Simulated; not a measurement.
Q: SrHfO₃ (cubic perovskite, Pm-3m) is relaxed with plane-wave PAW PBEsol. What lattice parameters of the conventional cell result?

A: a = 4.106 Å.

Q: Is it a metal or does it have a gap at this level?

A: A gap of 3.72 eV, indirect.

The workflow started from a Materials Project entry (that database holds measured and hypothetical structures alike); the Crystallography Open Database files this formula in space group No. 221, but the cells were not matched. Whether it is the stable phase at ambient conditions was not checked. Symmetry was held in the PBEsol relaxation; its stability against distortions is not shown here. No spin polarisation was allowed. Spin–orbit coupling is left out wherever it is not named.

Potentials: the later of the program's two PAW sets.
